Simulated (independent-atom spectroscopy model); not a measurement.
**X-ray fluorescence of DyMgPd**

Material: DyMgPd, density 7.574 g/cm³ (from a DFT-relaxed cell). Calculated with the Sherman equation for a thick sample under monochromatic light: primary fluorescence only, ideal detector. Only a fixed set of main lines is modelled (Kα, Kβ; from Sc Lℓ, Lη, Lα, Lβ1-4,6,15, Lγ1-3; from Gd Mα and Mβ, which are rough), and Siegbahn partners within 80 eV are merged at their weighted mean. Lines under 1 keV or 0.3 % are left out.

Conditions: 20.216 keV photons, incidence 45°, take-off 45° from the surface.

```csv
energy (keV),assignment,relative intensity,depth (μm)
1.291,"Dy Mα1,2",0.77,0.42
2.838,"Pd Lα1,2",2.0,0.79
2.990,Pd Lβ1,0.82,0.89
3.062,"Pd Lβ3,4",0.51,0.95
5.743,Dy Lℓ,3.2,2.5
6.491,"Dy Lα1,2",100.0,3.3
6.534,Dy Lη,1.7,3.4
7.204,Dy Lβ4,18.1,4.2
7.248,Dy Lβ1,80.5,4.3
7.370,Dy Lβ3,26.5,4.4
7.374,Dy Lβ6,1.3,4.5
7.636,"Dy Lβ2,15",24.3,4.8
8.426,Dy Lγ1,12.0,3.7
8.737,"Dy Lγ2,3",8.1,3.3
```

The depth is the 1/e sampling depth of each line in this geometry.

No peak is listed for Mg: its lines are not excited, lie outside the range or fall under the cut.
